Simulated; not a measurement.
Input:

GaSb:
```cif
data_Ga2Sb2
_chemical_formula_sum 'Ga2 Sb2'
_space_group_name_H-M_alt 'P 1'
_space_group_IT_number 1
_cell_length_a 3.87126
_cell_length_b 3.87126
_cell_length_c 7.14761
_cell_angle_alpha 90.000
_cell_angle_beta 90.000
_cell_angle_gamma 120.000
loop_
_space_group_symop_operation_xyz
  'x, y, z'
loop_
_atom_site_label
_atom_site_type_symbol
_atom_site_fract_x
_atom_site_fract_y
_atom_site_fract_z
_atom_site_occupancy
Ga1 Ga 0.00000 0.00000 0.00000 1
Ga2 Ga 0.00000 0.00000 0.50000 1
Sb1 Sb 0.33333 0.66667 0.25000 1
Sb2 Sb 0.66667 0.33333 0.75000 1
```

This is the PBEsol-relaxed structure.

Problem. All from DFT-PBEsol with PAW potentials, unless another level is named. Estimate the bulk modulus (Birch–Murnaghan fit).

Solution. 622 kbar.

Problem. And the highest zone-centre frequency?

Solution. 16.3 meV.

Space group P6_3/mmc (NiAs type). The start of the workflow was typed in or built on a structure type; neither database checked (COD, Materials Project) lists it. It is not the phase usual at ambient conditions (space group No. 216). The cell was relaxed with PBEsol under the symmetry of its start; of distortions, only those at the zone centre were tested. Scalar-relativistic: spin–orbit coupling is off unless named, which matters more the heavier the elements.

Potentials: the earlier of the program's two PAW sets. The files were generated under PBE; for other functionals the program regenerates the frozen cores, and for LDA and PBEsol the local potential too.
